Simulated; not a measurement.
**Question.** Each is relaxed and computed with PBE in a plane-wave PAW code. Which is the only metal?
A) GePt, Pnma (Ge on 4c, Pt on 4c)
B) SiC, Pnma (Si on 4c, C on 4c)
C) GeS, P4/nmm (Ge on 2c, S on 2a)
D) Ga2O3, Pnma (Pearson symbol oP20)

**Answer.** A, GePt, Pnma (Ge on 4c, Pt on 4c). GePt: metal; GeS: gap 0.53 eV (indirect); Ga2O3: gap 1.79 eV (indirect); SiC: gap 2.54 eV (indirect). Constructed cells (a structure type filled with these elements, in neither database checked): GeS, P4/nmm (Ge on 2c, S on 2a); Ga2O3, Pnma (Pearson symbol oP20). Typed or built starts, not in the databases checked: SiC, Pnma (Si on 4c, C on 4c). Not the usual ambient phase: GeS, P4/nmm (Ge on 2c, S on 2a); Ga2O3, Pnma (Pearson symbol oP20); SiC, Pnma (Si on 4c, C on 4c). Weakly bound layers, chains or molecules computed without a dispersion correction, so cells and soft constants are ill determined: GeS, P4/nmm (Ge on 2c, S on 2a); Ga2O3, Pnma (Pearson symbol oP20). All cells were relaxed under the symmetry of their starts (and spin orders); stability against distortions was not tested throughout. Rows with no word on spin ran without spin polarisation. Scalar-relativistic: spin–orbit coupling is off unless named, which matters more the heavier the elements.

Potentials: the later of the program's two PAW sets.
